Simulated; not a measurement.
## Data sheet: CoPtO$_{2}$ (DFT)

CoPtO2:
```
CELL_PARAMETERS angstrom
      1.42679     0.82376     5.96684
     -1.42679     0.82376     5.96684
      0.00000    -1.64751     5.96684
ATOMIC_POSITIONS crystal
  Co 0.50000 0.50000 0.50000
  Pt 0.00000 0.00000 0.00000
  O  0.88765 0.88765 0.88765
  O  0.11235 0.11235 0.11235
```

Space group R-3m (No. 166); conventional cell a = b = 2.8536 Å, c = 17.9005 Å, α = β = 90.00°, γ = 120.00°.

Method: DFT-PBE with PAW potentials. The cell and atoms are relaxed at this level. Other levels are named where they apply.

Cell and energy:

```yaml
volume_per_atom: 10.52 Å³
density: 11.29 g/cm³
Formation energy from the elements (no fitted shifts): -822 meV/atom
```

Electronic structure:

```yaml
electronic_character: metallic (no gap)
Density of states at the Fermi level: 0.12 states/eV per atom (mean over ±0.08 eV)
```

The cell was relaxed with PBE under the symmetry of its start. No spin polarisation was allowed. No Hubbard U is applied. Without spin polarisation and U, an open-shell compound can come out a false metal. The references are the lowest solids computed at this level, not always the standard phases (solids in place of the gases). Spin–orbit coupling is left out wherever it is not named.

Potentials: the later of the program's two PAW sets.
